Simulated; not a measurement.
Input:

CdS:
```
CdS
1.0
    0.00000     2.74738     2.74738
    2.74738     0.00000     2.74738
    2.74738     2.74738     0.00000
Cd S
1 1
Direct
  0.00000   0.00000   0.00000
  0.50000   0.50000   0.50000
```

This is the PBE-relaxed structure.

Problem. All from PBE (plane waves, PAW), unless another level is named. Give the Hill bulk and shear moduli.

Solution. 72.1 and 33.8 GPa.

Problem. Next, the highest zone-centre frequency (without LO–TO term)?

Solution. 119 cm^-1.

Space group Fm-3m (rock salt). This is a known high-pressure phase of the composition, computed here at zero pressure and temperature. The PBE relaxation kept the symmetry of its start. At this level the phase is dynamically unstable (imaginary phonons).

Potentials: the later of the program's two PAW sets.
